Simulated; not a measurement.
A run. Input:

Input:
```yaml
crystal:
  lattice:
    - [3.5812010936, 0.0, 0.0]
    - [0.0, 3.5812010936, 0.0]
    - [0.0, 0.0, 4.418649445]
  atoms:
    - { symbol: Pb, position: [0.0, 0.0, 0.0] }
    - { symbol: Yb, position: [0.5, 0.5, 0.5] }
kpoints:
  mp_grid: { grid: [11, 11, 9] }
hamiltonian:
  xc: r2scan
  pseudopotentials: { kind: paw }
scf:
  occupations: { method: gaussian, width: 0.1 }
checkpoint: { read: metal.run }
output: { write_density: true, elf: true, volumetric_format: npy }
```

Output (shortened):

```
Pseudopotential: Pb, paw, valence charge 14
Pseudopotential: Yb, paw, valence charge 24
Functional definition: r2SCAN
Crystal: 2 atoms, lattice volume = 56.669 Å³
Basis set: ecut = 500 eV, 1473 PW (Γ), exchange–correlation on 108×108×144 points (64 copies of the dense FFT grid, shifted against one another)
Bands: 27, of which v1, the nominal top of the filled ones, is band 19 counted from 1 (18 counted from 0)
Symmetry: 16 space group operations
Space group: P4/mmm (ITA 123), of the structure as read, at distance tolerance 3.8e-5 Å
k-points: 105 of 1089
Stability of the state it starts from, as read at its close in the unpolarized treatment …
iter 1 solved again at ethr=6.56e-8 eV; its pass at ethr=3.10e-3 eV (dr2=2.49e-5 eV) is discarded
SCF iter   1: F=—  HF=-25727.965285 eV  |F-HF|=—  |Δ(HF+E_count)|=         —  Δρ=4.86e-6  dr2=1.02e-8  dr2_τ=1.25e-10  ethr=6.56e-8  ⟨swp⟩=4.1  Hψ=22652  notcnv=0
preconditioner: auto → Kerker (q_TF=auto, 2.552 Å⁻¹)
SCF iter   2: F=—  HF=-25727.965285 eV  |F-HF|=—  |Δ(HF+E_count)|=   2.81e-8  Δρ=2.35e-5  dr2=2.73e-7  dr2_τ=5.71e-10  ethr=2.68e-11  ⟨swp⟩=7.7  Hψ=14234  notcnv=0
SCF iter   3: F=-25727.965285 eV  HF=-25727.965285 eV  |F-HF|=1.72e-8  |Δ(HF+E_count)|=   3.57e-8  Δρ=4.48e-6  dr2=9.62e-9  dr2_τ=9.72e-11  ethr=2.68e-11  ⟨swp⟩=1.2  Hψ=8598  notcnv=0
SCF 1 converged in 3 iterations: F = -25727.965285 eV  dr2 = 9.62e-9
SCF converged after 3 iterations
Free energy (F): -25727.965285 eV
Harris-Foulkes:  -25727.965285 eV  (|F-HF|=1.72e-8)
Internal energy: -25727.955242 eV  (E = F + TS)
E sigma→0 (E₀):  -25727.960264 eV
Entropy (-TS):   -0.010043 eV (-5.021 meV/atom)
Fermi energy:    12.871386 eV
--- Per-component energies (eV) ---
  E_band       = 26.957586
  E_kinetic    = 647.594519
  E_local      = -7055.496580  (includes V_loc(G=0)·N_el)
  E_nonlocal   = 895.477249
  E_hartree    = 3059.424446
  E_xc         = -368.776083
  E_vxc        = -374.540359  (∫ρ·V_xc dr)
  E_paw        = -17800.985191  (= ΣΔE_a)
  E_vpaw       = -229.891877  (= ΣTr[D̂ρ^β])
  E_aug_tail   = 0.000020  (compensation charges beyond the density's cutoff)
  E_vtau       = 24.955516  (kinetic-family band-sum trace: ∫τ·v_τ [+ j·A + Jᵃ·Aᵃ] dr)
  E_ewald      = -5107.008331
  E_core_change = 1.814709  (= ΣΔE_core)
  E_smearing   = -0.010043  (= −TS)
  E_closure    =  0.000000  (closes the sum)
  Σ components = -25727.965285   (vs F -25727.965285, Δ=0.00e0)
  [band-id]    e_kinetic+e_local+e_nonlocal+2·e_hartree+e_vxc+e_vpaw+e_augmentation_tail+e_vtau = 26.947381   (vs E_band 26.957586, Δ=-1.02e-2)
--- Band table (eV; the first three rows and the last of 105) ---
  k-point 0: bands = ["-40.4245", "-12.1875", "-12.1020", "-12.1020", "-4.5542", "-4.3902", "-4.3229", "-4.3179", "-4.3179", "2.0094", "12.0105", "12.3681", "12.4068", "12.4068", "12.4293", "12.4293", "12.4822", "12.7424", "12.9707", "13.8894", "16.1854", …
  k-point 1: bands = ["-40.4245", "-12.1927", "-12.1020", "-12.1020", "-4.5538", "-4.3855", "-4.3228", "-4.3173", "-4.3173", "2.0996", "11.0206", "12.3670", "12.4075", "12.4075", "12.4350", "12.4350", "12.4804", "12.4825", "13.9061", "14.1043", "15.8684", …
  k-point 2: bands = ["-40.4243", "-12.2059", "-12.1022", "-12.1022", "-4.5528", "-4.3735", "-4.3225", "-4.3158", "-4.3158", "2.3492", "9.6538", "12.3641", "12.4093", "12.4093", "12.4505", "12.4505", "12.4557", "12.4831", "13.9493", "15.1732", "15.3506", …
  k-point 104: bands = ["-40.4065", "-12.3195", "-12.3192", "-12.1626", "-4.4726", "-4.3865", "-4.3849", "-4.2150", "-4.1916", "5.8375", "10.1362", "10.2326", "10.5143", "12.4276", "12.4286", "12.4388", "12.4396", "12.4627", "12.4822", "12.5350", "16.2119", …
```

Cost: about 30 core-seconds (a rough figure) on shared cores.

The workflow started from an entry of the Crystallography Open Database (COD). Its standing as an ambient phase is unchecked. The r²SCAN relaxation kept the symmetry of its start; whether a distortion lowers the energy is not shown. No spin polarisation was allowed. The 4f shell is in the valence. No Hubbard U is applied. Scalar-relativistic: spin–orbit coupling is off unless named, which matters more the heavier the elements.

Potentials: the later of the program's two PAW sets.

The program is a plane-wave DFT code.
